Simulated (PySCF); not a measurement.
# C5H10 (SMILES CC1(C)CC1): values from several kinds of calculation

**Molecular properties.** Dipole moment: 0.11 D (PBE/def2-TZVP, PySCF) [1]. Dipole moment: 0.14 D (ωB97X/def2-TZVP, PySCF) [1]. Highest occupied level: -6.33 eV (PBE/def2-TZVP, PySCF) [1]. Highest occupied level: -9.97 eV (ωB97X/def2-TZVP, PySCF) [1]. Mean static polarisability: 61.6 bohr³ (PBE/def2-TZVP, PySCF) [1]. Mean static polarisability: 59.1 bohr³ (ωB97X/def2-TZVP, PySCF) [1]. Orbital gap: 6.81 eV (PBE/def2-TZVP, PySCF) [1]. Orbital gap: 13.18 eV (ωB97X/def2-TZVP, PySCF) [1].

[1] gas phase, geometry PBE0-D3(BJ)/def2-SVP.

Each value carries the errors of the level beside it; levels differ from row to row.
